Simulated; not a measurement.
InGaSbAs (Pmm2), relaxed with PBE (plane waves, PAW): a = 4.358 Å, b = 4.391 Å, c = 6.232 Å, α = β = γ = 90.00°.

* **ΔH_f (eV/atom)**: -0.18

Problem. The same phase is relaxed and computed with PBEsol in the same code. What are the cell and these values now?

Solution. a = 4.284 Å, b = 4.320 Å, c = 6.129 Å, α = 90.00°, β = 90.00°, γ = 90.00°.

ΔH_f (eV/atom): -0.14

Typed or built starts, not in the databases checked: InGaSbAs, Pmm2 (In on 1a, As on 1b, Ga on 1d, Sb on 1c). All cells were relaxed under the symmetry of their starts (and spin orders); stability against distortions was not tested throughout. Spin–orbit coupling is left out wherever it is not named.

Potentials: the earlier of the program's two PAW sets. The files were generated under PBE; for other functionals the program regenerates the frozen cores, and for LDA and PBEsol the local potential too.

The program is a plane-wave DFT code.

Formation energies count from the lowest solids of the elements computed at the same level, not from gases.
